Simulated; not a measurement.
The relaxed structure here is a generated cell of AlOs: the first start was made by a random draw of sites in a space group, and the end was not matched to a known phase here, so it may be hypothetical.

The end point of a relaxation of AlOs. Method: PBE (plane waves to 420 eV, PAW, scalar-relativistic).

```
CELL_PARAMETERS angstrom
      4.68977     0.00000     0.00000
      0.00000     4.68977     0.00000
      0.00000     0.00000     2.81877
ATOMIC_POSITIONS crystal
  Al 0.50000 0.50000 0.00000
  Al 0.00000 0.00000 0.50000
  Os 0.00000 0.50000 0.50000
  Os 0.50000 0.00000 0.50000
```

Task: Find the space group and the Wyckoff positions (tolerance 0.01 Å).

Result: Space group P4/mmm (No. 123); a = b = 4.6898 Å, c = 2.8188 Å, α = β = γ = 90.00°

```csv
atom,site,symmetry,x,y,z
Al,1c,4/mmm,0.5000,0.5000,0.0000
Al,1b,4/mmm,0.0000,0.0000,0.5000
Os,2e,mmm.,0.0000,0.5000,0.5000
```

Task: Give the shortest distances between elements (the closest pairs, up to four, under 3.6 Å).

Result: Al–Os 2.34 Å; Al–Al 2.82 Å; Os–Os 2.82 Å.

The volume per atom is 15.50 Å³. The band gap comes out as no gap (metallic) and the density of states at the Fermi level comes out as about 0.77 states/eV/atom (0.05 eV Fermi–Dirac broadening, 10×10×16 k-mesh).

No spin polarisation in the result.

The run could not lose the symmetry of its start, so the end can be a saddle point.
